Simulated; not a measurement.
WB:
```yaml
crystal:
  lattice:
    - [3.01536, 0.00000, 0.00000]
    - [-1.50768, 2.61138, 0.00000]
    - [0.00000, 0.00000, 32.00000]
  atoms:
    - { symbol: B, position: [0.33333, 0.66667, 0.50000] }
    - { symbol: B, position: [0.66667, 0.33333, 0.50000] }
    - { symbol: W, position: [0.00000, 0.00000, 0.54528] }
    - { symbol: W, position: [0.00000, 0.00000, 0.45472] }
```
The layer is periodic in x and y and isolated along z.

Relaxed with r²SCAN+D4.

**Question.** Tabulate the total density of states from r²SCAN+D4 in a plane-wave PAW code.

**Answer.** States/eV per cell of 4 atoms, means over 0.25 eV bins, energy of the bin centre from the Fermi level.

| E (eV) | total |
|---|---|
| -7.85 | 1.23 |
| -7.60 | 1.27 |
| -7.35 | 1.58 |
| -7.10 | 1.33 |
| -6.85 | 1.24 |
| -6.60 | 1.26 |
| -6.35 | 1.56 |
| -6.10 | 1.21 |
| -5.85 | 0.97 |
| -5.60 | 0.84 |
| -5.35 | 1.15 |
| -5.10 | 2.26 |
| -4.85 | 1.81 |
| -4.60 | 2.04 |
| -4.35 | 2.26 |
| -4.10 | 1.68 |
| -3.85 | 1.20 |
| -3.60 | 1.09 |
| -3.35 | 0.87 |
| -3.10 | 0.91 |
| -2.85 | 1.45 |
| -2.60 | 2.09 |
| -2.35 | 1.89 |
| -2.10 | 3.05 |
| -1.85 | 3.28 |
| -1.60 | 2.66 |
| -1.35 | 2.58 |
| -1.10 | 2.38 |
| -0.85 | 2.14 |
| -0.60 | 1.41 |
| -0.35 | 1.34 |
| -0.10 | 1.50 |
| 0.15 | 1.86 |
| 0.40 | 2.49 |
| 0.65 | 4.99 |
| 0.90 | 2.68 |
| 1.15 | 3.38 |
| 1.40 | 2.78 |
| 1.65 | 2.61 |
| 1.90 | 2.53 |
| 2.15 | 0.88 |
| 2.40 | 0.99 |
| 2.65 | 1.29 |
| 2.90 | 1.82 |
| 3.15 | 1.73 |
| 3.40 | 1.55 |
| 3.65 | 1.20 |
| 3.90 | 1.60 |
| 4.15 | 2.62 |
| 4.40 | 3.10 |

Space group P6/mmm (hexagonal MBene M2B2-type). The layer was typed in or built on a layer type; whether it exists free-standing was not checked. The cell was relaxed with r²SCAN+D4 under the symmetry of its start; its stability against distortions is not shown here. The run is not spin-polarised. Scalar-relativistic: spin–orbit coupling is off unless named, which matters more the heavier the elements.

Potentials: the later of the program's two PAW sets.
